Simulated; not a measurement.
According to PBEsol in a plane-wave PAW code, MoPd in the rock salt structure (Fm-3m) relaxes to a = 5.145 Å. Pd has 6 nearest neighbours from 2.57 Å (octahedral); Mo has 6 nearest neighbours from 2.57 Å (octahedral). Its formation energy from the elements is 1.14 eV/atom, with no fitted shifts.

Electronic character: metallic (no gap). Gap from PBEsol with spin–orbit coupling: none (metallic).

An equation-of-state fit gives a bulk modulus of 192 GPa. The relaxed-ion elastic constants in GPa are C11 = 294, C12 = 142, C44 = -8.8. The highest mode at Γ lies at 4.29 THz.

The start of the workflow was typed in or built on a structure type; neither database checked (COD, Materials Project) lists it. Its standing as an ambient phase is unchecked. The PBEsol relaxation kept the symmetry of its start. At this level the phase is mechanically unstable. No spin polarisation was allowed. Its formation energy is positive at this level, so the cell may be metastable or incomplete. As this level gives no gap, shear constants depend on the k-mesh and smearing (Fermi–Dirac, 0.1 eV here). As this level gives no gap, phonon frequencies hold no LO–TO term and depend on the k-mesh and smearing (Fermi–Dirac, 0.1 eV here). The references are the lowest solids computed at this level, not always the standard phases. Spin–orbit coupling is left out wherever it is not named.

Potentials: the earlier of the program's two PAW sets. The files were generated under PBE; for other functionals the program regenerates the frozen cores, and for LDA and PBEsol the local potential too.
